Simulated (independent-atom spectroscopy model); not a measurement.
**Electron backscattering and penetration of HoScB₈Rh₈**

Material: HoScB₈Rh₈, density 8.828 g/cm³ (from a DFT-relaxed cell). Monte Carlo simulation with 6000 electron tracks, free-atom Dirac elastic cross sections and the Joy-Luo stopping power; no straggling, secondaries or channelling.

Beam tilt 70° from the normal.

```tsv
beam (keV)	backscatter coefficient	mean exit energy / beam energy	depth holding 99 % of tracks (nm)	median deposition depth (nm)	radius holding 90 % of exits (nm)
15	0.62	0.83	580	150	340
20	0.62	0.84	930	240	530
30	0.63	0.84	1800	460	1000
```

Run: 1.2 s of CPU time on 1 thread of Intel(R) Xeon(R) Processor @ 2.60GHz (shared host), peak memory 0.87 GiB.
